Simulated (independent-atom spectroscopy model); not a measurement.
# X-ray reflectivity of LiNbO₃ / HfN / Si₃N₄ / SrTiO₃

Calculated: specular X-ray reflectivity by Parratt recursion with Névot-Croce roughness and Henke factors; no beam divergence or background; θ is the grazing angle of incidence, not 2θ. Photon energy 8047.8 eV; layers from the top.

```csv
layer,density (g/cm³),thickness (nm),roughness of its top (nm)
LiNbO₃,4.14,2.28,0.27
HfN,12.34,3.32,0.76
Si₃N₄,2.99,2.19,0.73
SrTiO₃,5.12,substrate,0.73
```

(θ (°), log₁₀ R): (0.100, -0.01), (0.150, -0.02), (0.200, -0.03), (0.250, -0.05), (0.300, -0.09), (0.350, -0.44), (0.400, -0.64), (0.450, -0.80), (0.500, -0.96), (0.550, -1.11), (0.600, -1.29), (0.650, -1.47), (0.700, -1.68), (0.750, -1.92), (0.800, -2.17), (0.850, -2.45), (0.900, -2.73), (0.950, -2.97), (1.000, -3.12), (1.050, -3.19), (1.100, -3.22), (1.150, -3.27), (1.200, -3.35), (1.250, -3.48), (1.300, -3.64), (1.350, -3.86), (1.400, -4.13), (1.450, -4.46), (1.500, -4.73), (1.550, -4.77), (1.600, -4.62), (1.650, -4.49), (1.700, -4.40), (1.750, -4.35), (1.800, -4.34), (1.850, -4.37), (1.900, -4.41), (1.950, -4.47), (2.000, -4.54), (2.050, -4.63), (2.100, -4.72), (2.150, -4.83), (2.200, -4.94), (2.250, -5.05), (2.300, -5.16), (2.350, -5.27), (2.400, -5.35), (2.450, -5.42), (2.500, -5.46), (2.550, -5.49)

The reflectivity stays below one half from 0.35° on. Away from its ends the grid shows 1 minimum deeper than 0.02 in log₁₀ R, and log₁₀ R is -5.5 at 2.55°.
